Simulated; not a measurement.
Ti$_{4}$NiS$_{8}$:
```xyz
13
Lattice="5.6961 3.4168 0.0000 -5.6961 3.4168 0.0000 -5.6480 0.0000 5.8972" Properties=species:S:1:pos:R:3 pbc="T T T"
Ti    -2.8240     1.7561     2.9486
Ti    -2.8240     5.0775     2.9486
Ti    -2.8984     3.4168     5.8771
Ti    -2.7496     3.4168     0.0201
Ni     0.0000     0.0000     0.0000
S     -7.1527     3.4168     1.9231
S      1.5047     3.4168     3.9741
S     -1.3847     3.4168     1.9749
S     -4.2633     3.4168     3.9223
S      1.4128     1.6694     0.9829
S     -7.0608     5.1642     4.9143
S     -7.0608     1.6694     4.9143
S      1.4128     5.1642     0.9829
```
The run started spin-polarised and ended ferrimagnetic, with the Ti moments opposite to that of Ni.

Relaxed with r²SCAN.

Q: Which orbitals make up the states near the Fermi level in r²SCAN in a plane-wave PAW code?

A: Within 0.5 eV of the Fermi level: Ti 3d 68 %, S 3p 14 %, Ni 3d 13 %. Projections are on Löwdin-orthogonalised atomic valence shells; empty p or d shells of many metals are not among them.

Q: Tabulate the density of states.

A: States/eV per cell of 13 atoms, in 0.25 eV bins, energy from the Fermi level.

```
E (eV)  total   S 3p  Ti 3d  Ni 3d
------  -----  -----  -----  -----
-7.85    0.00   0.00   0.00   0.00
-7.60    0.00   0.00   0.00   0.00
-7.35    0.00   0.00   0.00   0.00
-7.10    0.05   0.04   0.01   0.00
-6.85    0.71   0.49   0.07   0.00
-6.60    1.85   1.28   0.19   0.02
-6.35    4.30   2.95   0.50   0.05
-6.10    4.90   3.40   0.65   0.10
-5.85    5.16   3.67   0.68   0.20
-5.60    8.76   6.42   1.04   0.48
-5.35   13.10  10.03   1.54   0.70
-5.10   10.12   7.47   1.34   0.63
-4.85    8.52   5.82   1.11   1.02
-4.60    9.58   6.15   1.29   1.64
-4.35    8.15   5.67   1.25   0.69
-4.10   11.20   7.80   1.89   0.88
-3.85   13.97   9.90   2.59   0.83
-3.60   17.12  11.49   4.18   0.83
-3.35   18.32  11.65   5.11   0.97
-3.10   13.19   8.63   2.62   1.41
-2.85   11.09   7.37   1.59   1.66
-2.60    9.89   6.31   1.26   1.91
-2.35   11.30   6.35   1.30   3.24
-2.10    8.57   4.43   1.00   2.85
-1.85    9.76   4.30   1.09   4.06
-1.60    9.53   4.11   0.97   4.18
-1.35    6.80   3.42   0.76   2.42
-1.10    4.97   2.63   0.75   1.40
-0.85    2.26   1.41   0.31   0.47
-0.60    1.43   0.62   0.46   0.29
-0.35    3.07   0.42   1.90   0.62
-0.10    4.93   0.65   2.80   1.25
0.15     6.19   0.88   4.41   0.58
0.40     8.37   1.22   6.32   0.43
0.65    11.73   1.65   8.67   0.92
0.90    10.40   1.78   7.29   0.96
1.15    12.43   2.01   9.74   0.33
1.40    17.52   2.23  14.50   0.32
1.65    18.67   2.38  15.44   0.32
1.90     9.21   1.15   7.68   0.08
2.15     0.89   0.13   0.73   0.00
2.40     3.85   0.93   2.40   0.04
2.65    11.39   3.28   6.82   0.12
2.90    14.73   4.91   8.41   0.16
3.15    12.31   4.40   6.76   0.16
3.40    10.82   3.55   6.03   0.10
3.65     8.07   2.48   4.57   0.05
3.90     2.70   0.81   1.54   0.01
4.15     0.12   0.03   0.07   0.00
4.40     0.03   0.00   0.00   0.00
4.65     0.22   0.03   0.02   0.00
```

Space group C2/m. The first step of the workflow began from a Materials Project structure, measured or hypothetical; the Crystallography Open Database copy checked does not list it. Its standing as an ambient phase is unchecked. The r²SCAN relaxation kept the symmetry of its start, as lowered by the spin order; whether a distortion lowers the energy is not shown. Magnetic state: ferrimagnetic, the only order run, not a proven ground state. Other orbital occupations within this spin state were not tried. No Hubbard U is applied. For itinerant 3d metals, meta-GGAs of the SCAN family and hybrids are commonly reported to give too large moments. The compound may be a true metal, but semilocal functionals without U, or a wrong spin order, can also close a gap.

Potentials: the later of the program's two PAW sets.
